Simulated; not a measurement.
**How much do the gradients of Cu3BPd3 depend on the method?**

Cell: a measured structure from the Crystallography Open Database (COD), its atoms then relaxed with PBE in this cell.

```cif
data_Cu3BPd3
_symmetry_space_group_name_H-M 'Fd-3m:1'
_symmetry_Int_Tables_number 227
_cell_length_a 11.1360
_cell_length_b 11.1360
_cell_length_c 11.1360
_cell_angle_alpha 90.000
_cell_angle_beta 90.000
_cell_angle_gamma 90.000
loop_
_atom_site_label
_atom_site_type_symbol
_atom_site_symmetry_multiplicity
_atom_site_Wyckoff_symbol
_atom_site_fract_x
_atom_site_fract_y
_atom_site_fract_z
Cu1 Cu 32 e 0.8324 0.8324 0.3324
Cu9 Cu 16 c 0.6250 0.6250 0.1250
B B 16 d 0.1250 0.1250 0.6250
Pd Pd 48 f 0.0536 0.2500 0.7500
```

One atom of each set is listed; the run and its k-mesh use a cell of 28 atoms with edges of 7.87, 7.87, 7.87 Å.

First run. Computed with an electronic-structure code: DFT, PBE, plane waves and PAW, scalar-relativistic, 420 eV cutoff, Γ-centred 5×5×5 k-points, Fermi–Dirac smearing 0.05 eV.

| site | V_zz (10²¹ V/m²) | η |
| --- | --- | --- |
| Cu1 | -0.40 | 0.00 |
| Cu9 | 1.17 | 0.00 |
| B | 0.12 | 0.00 |
| Pd | -2.34 | 0.77 |

Second run. The same atoms and settings, except that the functional is r2SCAN and the cutoff is 500 eV.

(1) Given the first result, estimate the second.

## Answers

(1) 

| site | V_zz | η | change of V_zz |
| --- | --- | --- | --- |
| Cu1 | -0.48 | 0.00 | -0.08 |
| Cu9 | 1.19 | 0.00 | +0.02 |
| B | 0.11 | 0.00 | -0.01 |
| Pd | -2.29 | 0.67 | +0.05 |

The largest change of V_zz is on Cu1, from -0.40 to -0.48. In per cent, |V_zz| changes by -2 on Pd (all sites that start above 2).

The run finds no gap above 0.1 eV (a metal, or nearly one), so the gradients can move by 10 % or more with the k-mesh. Without spin–orbit coupling (the program notes it for Pd) the gradients can shift by some per cent, and by up to a factor of two, as the program warns. With these PAW files V_zz is typically within 2 to 3 % of all-electron values, but misses above 10 % occur on Pd.
For the first run: At this cell the PBE pressure is 5 GPa, so with PBE the cell would grow if it were relaxed.

Time and hardware: of two timed runs behind this (inputs of 28 atoms), the shorter took 3 min of wall time and the longer 3.2 min, on 2 threads of Intel Xeon at 2.5 GHz (Skylake/Cascade Lake). Launch command: `dft run input.yaml --threads 2 --pin off --max-ram 5120MiB --backend cpu --events-out ev --progress --plain --runs-dir out`. The hosts were shared with other jobs. The program was a development build.
